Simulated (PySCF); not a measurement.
**Data sheet of C4H11As (SMILES CC(C)(C)[AsH2])**

```
quantity                   value                   level  conditions
----------------------  --------  ----------------------  ----------
highest occupied level  -5.95 eV    PBE/def2-TZVP, PySCF         [1]
highest occupied level  -7.02 eV   PBE0/def2-TZVP, PySCF         [1]
highest occupied level  -9.23 eV  ωB97X/def2-TZVP, PySCF         [2]
orbital gap              5.33 eV    PBE/def2-TZVP, PySCF         [1]
orbital gap              7.23 eV   PBE0/def2-TZVP, PySCF         [1]
orbital gap             11.41 eV  ωB97X/def2-TZVP, PySCF         [2]
```

[1] gas phase, geometry PBE-D3(BJ)/def2-SVP. [2] gas phase, geometry PBE0-D3(BJ)/def2-SVP.

Levels differ between rows, so values are not all on one footing.
